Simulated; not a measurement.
**HfC: stiffness from a series of strains**

```xyz
2
Lattice="0.0000 2.3250 2.3250 2.3250 0.0000 2.3250 2.3250 2.3250 0.0000" Properties=species:S:1:pos:R:3 pbc="T T T"
Hf    2.3250    2.3250    2.3250
C     0.0000    0.0000    0.0000
```

Atom numbers follow the list: Hf1, C2.

The cell comes from COD entry 1539502, which wasn't checked; take it as a given geometry.

Spin–orbit coupling is left out, though it moves levels of the heavy atoms by tenths of an eV or more.

These are results of DFT, LDA, all-electron LAPW, scalar-relativistic, not measurements.

Settings: a Γ-centred 12×12×12 k mesh, Fermi–Dirac smearing of 0.05 eV, basis error target 0.25 meV/atom, no spin polarisation.

The strain is applied along the Cartesian axes of the cell as listed (the other components stay zero). Fractional coordinates are held (clamped ions).

σ is the change of stress from the unstrained cell, whose pressure is -11.78 GPa (positive in compression); in σ tension is positive, so slopes are stress–strain coefficients at that pressure. In a metal the k mesh adds noise.

Only quantities that a quadratic follows smoothly over the whole series are listed; rougher ones are left out.

```
    εzz  σzz (GPa)  σxx (GPa)
-0.0200     -10.31      -1.88
 0.0000       0.00       0.00
 0.0100       4.38       0.87
 0.0200       8.27       1.70
```

Question: Fit the series and read off the stiffness at zero strain.

Answer: Least-squares fits y = p0 + p1 x + p2 x² to the rows give σzz (GPa): p1 = 464, p2 = -2500; σxx (GPa): p1 = 89.5, p2 = -220. So C11 = 464 GPa and C12 = 89 GPa, which gives B = (C11 + 2 C12)/3 = 214 GPa.

Question: One run, at εzz = -0.0100, is withheld. Predict its row.

Answer: The fits give -4.90, -0.92; the run gave -4.88, -0.92.

Timing: 5 timed runs behind this (inputs of 2 atoms) needed 19 to 39 s of wall time each (median 36 s), on one thread of Intel Xeon 6975P-C (Granite Rapids) or Intel Xeon Platinum 8488C (Sapphire Rapids). Launch command: `dft run input.yaml --threads 1 --pin off --max-ram 3072MiB --backend cpu --events-out ev --progress --plain --runs-dir out`. The hosts were shared, so the times are rough. The program was a development build.
